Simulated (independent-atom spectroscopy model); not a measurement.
## Simulated characterisation of Pr₅Sb₃

Density 7.007 g/cm³ (from a DFT-relaxed cell); formula mass 1070 g/mol; mass fractions Pr 65.9 %, Sb 34.1 %.

**X-ray optical constants.** With n = 1 − δ + iβ, δ and β are computed by summing Henke factors over the formula unit; they are rough near edges. The attenuation length counts photoabsorption alone, and no critical angle is given where β exceeds 0.3 δ.

| hν (eV) | δ | β | attenuation length (μm) | critical angle (°) |
| --- | --- | --- | --- | --- |
| 91.84 | 3.121e-02 | 2.914e-02 | 0.0369 | – |
| 150 | 3.177e-02 | 1.565e-02 | 0.0420 | – |
| 277 | 6.101e-03 | 1.753e-03 | 0.203 | 6.33 |
| 392.4 | 3.048e-03 | 1.168e-03 | 0.215 | – |
| 914 | 4.372e-04 | 3.505e-04 | 0.308 | – |
| 4510.8 | 5.238e-05 | 8.778e-06 | 2.49 | 0.586 |
| 6530 | 2.529e-05 | 5.619e-06 | 2.69 | 0.407 |
| 8047.8 | 1.829e-05 | 2.931e-06 | 4.18 | 0.346 |
| 9340 | 1.383e-05 | 1.719e-06 | 6.15 | 0.301 |
| 12398.4 | 7.923e-06 | 6.086e-07 | 13.1 | 0.228 |

The total electron density is 1.77 per Å³.

**X-ray fluorescence.** Simulated primary fluorescence of a thick homogeneous sample (Sherman equation, xraylib cascade cross sections); no secondary enhancement or detector response. Only a fixed set of main lines is modelled (Kα, Kβ; from Sc Lℓ, Lη, Lα, Lβ1-4,6,15, Lγ1-3; from Gd Mα and Mβ, which are rough), and Siegbahn partners within 80 eV are merged at their weighted mean. Lines under 1 keV or 0.3 % are left out.

Conditions: 8.048 keV photons, incidence 90°, take-off 30° from the surface.

```
energy (keV)  assignment  relative intensity  depth (μm)
       3.188       Sb Lℓ                0.62        0.75
       3.604    Sb Lα1,2                21.1        0.95
       3.844      Sb Lβ1                12.5         1.1
       3.915    Sb Lβ3,4                 5.0         1.1
       4.101   Sb Lβ2,15                 3.4         1.2
       4.349      Sb Lγ1                 1.5         1.0
       4.453       Pr Lℓ                 3.4        0.92
       4.600    Sb Lγ2,3                0.90        0.98
       4.929       Pr Lη                 1.4         1.0
       5.031    Pr Lα1,2               100.0         1.1
       5.489      Pr Lβ1                64.0         1.3
       5.497      Pr Lβ4                 7.2         1.3
       5.593      Pr Lβ3                11.2         1.3
       5.660      Pr Lβ6                 1.1         1.3
       5.851   Pr Lβ2,15                21.4         1.4
       6.327      Pr Lγ1                 9.5         1.1
       6.610    Pr Lγ2,3                 3.5         1.0
```

The depth is the 1/e sampling depth of each line in this geometry.

**Electron mean free paths.** Calculated: TPP-2M for λ, Dirac partial waves of free atoms for elastic scattering, and the effective attenuation length L = λ(1 − 0.738 ω), ω being the single-scattering albedo. The TPP-2M gap parameter is set to 0, which shortens the paths if the solid is an insulator. Both formulas are extrapolated above 2 keV.

TPP-2M valence count per formula unit: 60; free-electron plasmon energy 18.1 eV.

| energy (eV) | inelastic λ (nm) | elastic (nm) | transport (nm) | albedo | attenuation length (nm) |
| --- | --- | --- | --- | --- | --- |
| 100 | 0.513 | 0.338 | 1.46 | 0.261 | 0.415 |
| 272 | 0.817 | 0.510 | 1.87 | 0.304 | 0.634 |
| 300 | 0.867 | 0.531 | 1.93 | 0.310 | 0.669 |
| 1200 | 2.30 | 1.03 | 6.27 | 0.269 | 1.85 |
| 1400 | 2.59 | 1.12 | 7.47 | 0.258 | 2.10 |
| 3110 | 4.89 | 1.73 | 20.6 | 0.192 | 4.20 |
| 8000 | 10.7 | 3.02 | 79.0 | 0.119 | 9.76 |
| 10000 | 12.9 | 3.47 | 109 | 0.106 | 11.9 |
